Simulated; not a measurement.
Given:

Starting cell, HfS$_{2}$ (CdI2 type):

```xyz
3
Lattice="3.6303 0.0000 0.0000 -1.8152 3.1440 0.0000 0.0000 0.0000 5.8790" Properties=species:S:1:pos:R:3 pbc="T T T"
Hf     0.0000     0.0000     0.0000
S      0.0000     2.0960     1.4380
S      1.8152     1.0480     4.4410
```

In each cell atom 1 (Hf, nearest neighbour S at 2.542 Å; its periodic images, 3.6 Å or more away, move with it) moves by s·(0.707, 0.707, 0.000) (along Cartesian [110]), the rest being held.

Method: r2SCAN+rVV10 (plane waves to 500 eV, PAW, scalar-relativistic). k mesh 8×8×5 (Γ-centred), Fermi-Dirac smearing 0.05 eV. The energy includes the smearing's −TS. HfS2 is run without spin polarisation. HfS2 was relaxed with its symmetry unable to fall. Spin-orbit coupling is left out, though Hf is heavy. ΔE is measured from the undisplaced structure.

The scan covers s from -0.510 to 0.510 Å in 11 points.

Is the energy the same for equal positive and negative displacements?

Even: the same for both signs. With its periodic images moving along, the atom's site symmetry in this cell is -3m..

What force acts on the atom along the line at s = -0.510 Å?

5.09 eV/Å.

What is the energy change at s = 0.510 Å?

985 meV/cell.

What is the force constant k = d²E/ds² of this move at s = 0?

4.32 eV/Å².

(A displaced cell: forces are minus the slopes of the energy, force constants its curvatures, and phonons follow from these.)
